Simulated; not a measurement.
## Nb3Te8Mo and its competing phases

The calculation used DFT PBE, scalar-relativistic, plane waves, PAW. Settings: cutoff 420 eV, Γ-centred meshes spaced at most about 0.3 Å⁻¹, and about 0.25 Å⁻¹ or finer for metals (2π included), Gaussian smearing. No spin polarisation.

Energies over the elements count from the elements' standard structures at the same level, with no fitted energy shifts.

These are static total energies at zero pressure. The k mesh leaves some 4 meV/atom of noise in the energy of each metallic cell. Weakly bound directions are ill-defined at this level, which has no dispersion term (Nb3Te8Mo P-6m2, Te2Mo P6_3/mmc, NbTe2 C2/m). Spin–orbit coupling, which can matter for Te, is left out. The reference form of Te is held partly by dispersion forces, which this level lacks.

The competitors are the elements and 10 reference phases of this chemical system (from databases or known types, among them Nb2Te3, Nb3Te, Nb3Te4, Nb5Te4, NbTe, NbTe2, NbTe4, Te2Mo), relaxed at the same level; other known phases may be missing.

The candidate was reached from: Nb and Mo ordered on 2H molybdenite sites.

```cif
data_structure
_symmetry_space_group_name_H-M 'P-6m2'
_symmetry_Int_Tables_number 187
_cell_length_a 3.6555
_cell_length_b 3.6555
_cell_length_c 29.2652
_cell_angle_alpha 90.000
_cell_angle_beta 90.000
_cell_angle_gamma 120.000
_cell_volume 338.67
loop_
_atom_site_label
_atom_site_type_symbol
_atom_site_symmetry_multiplicity
_atom_site_Wyckoff_symbol
_atom_site_fract_x
_atom_site_fract_y
_atom_site_fract_z
_atom_site_occupancy
Nb1 Nb 1 b 0.00000 0.00000 0.50000 1
Nb2 Nb 2 h 0.33333 0.66667 0.24855 1
Te1 Te 2 g 0.00000 0.00000 0.18521 1
Te2 Te 2 g 0.00000 0.00000 0.68801 1
Te3 Te 2 h 0.33333 0.66667 0.93946 1
Te4 Te 2 h 0.33333 0.66667 0.43656 1
Mo1 Mo 1 a 0.00000 0.00000 0.00000 1
```

**Question.** Is it stable, and against what?

**Answer.** Not stable. Its formation energy is -0.390 eV/atom. The lowest competing mixture at this composition is this:

```json
{"phase": "Te2Mo", "space group": "P6_3/mmc (No. 194)", "source": "Materials Project", "share of atoms": "0.2500", "ΔE_f (eV/atom)": "-0.267"}
{"phase": "NbTe2", "space group": "C2/m (No. 12)", "source": "COD", "share of atoms": "0.7500", "ΔE_f (eV/atom)": "-0.462"}
```

The mixture lies at -0.413 eV/atom, and the candidate lies 23 meV/atom above it. The candidate matches no cell in the subsets of the Crystallography Open Database and the Materials Project at hand. That margin is within the range where metastable phases are often made. Whether it is a true minimum wasn't tested by phonons.
